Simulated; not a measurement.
NbSi$_{2}$ in space group P6_422 (No. 181; Nb on 3c, Si on 6i) is relaxed with the unnamed program at the PBE level (PAW). What lattice parameters of the conventional cell result?

a = 4.813 Å, c = 6.613 Å.

Give the free coordinates with the occupied sites.

In one choice of origin and axes:

```tsv
atom	site	symmetry	x	y	z
Nb	3c	222	0.5000	0.0000	0.0000
Si	6i	..2	0.1591	0.3182	0.0000
```

Is it a metal or does it have a gap at this level?

No gap at this level.

The workflow started from a Materials Project entry (that database holds measured and hypothetical structures alike); the Crystallography Open Database files this formula in space group No. 181, but the cells were not matched. Whether it is the stable phase at ambient conditions was not checked. Symmetry was held in the PBE relaxation; its stability against distortions is not shown here. The run is not spin-polarised. Spin–orbit coupling is left out wherever it is not named.

Potentials: the later of the program's two PAW sets.
